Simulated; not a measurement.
Ag2F:
```
CELL_PARAMETERS angstrom
      3.04592     0.00000     0.00000
     -1.52296     2.63785     0.00000
      0.00000     0.00000     5.78984
ATOMIC_POSITIONS crystal
  Ag 0.33333 0.66667 0.69195
  Ag 0.66667 0.33333 0.30805
  F  0.00000 0.00000 0.00000
```

Relaxed with PBE. Special points in fractions of this cell's reciprocal vectors: Γ (0.000, 0.000, 0.000); M (0.500, 0.000, 0.000); K (0.333, 0.333, 0.000); A (0.000, 0.000, 0.500); L (0.500, 0.000, 0.500); H (0.333, 0.333, 0.500).

**Question.** List the band energies nearest the Fermi level at these points for plane-wave PAW PBE.

**Answer.** In eV from the Fermi level; about four levels below and three above (degenerate sets whole), none deeper than 8.9 eV; points with the same levels are listed once.

```csv
k,below,above
Γ,-3.13 -3.13 -1.97 -1.97,3.31 3.68 15.37
M,-2.58 -2.50 -2.39 -1.94,1.57 2.67 6.26
K,-2.98 -2.23 -2.23 -1.53,4.33 4.33 4.72
A,-2.62 -2.62 -2.57 -2.57,0.16 7.96 10.74
L,-2.54 -2.49 -2.00 -1.76,2.07 2.65 5.62
H,-2.70 -2.57 -2.57 -2.21,4.00 4.00 5.42
```

Space group P-3m1 (anti-CdI2 type). The first step of the workflow began from a Materials Project structure, measured or hypothetical; the Crystallography Open Database files this formula in space group No. 164, but the cells were not matched. Whether it is the stable phase at ambient conditions was not checked. Symmetry was held in the PBE relaxation; its stability against distortions is not shown here. No spin polarisation was allowed. With an odd number of electrons in the cell and no spin polarisation, the count alone makes it a metal. Scalar-relativistic: spin–orbit coupling is off unless named, which matters more the heavier the elements.

Potentials: the later of the program's two PAW sets.
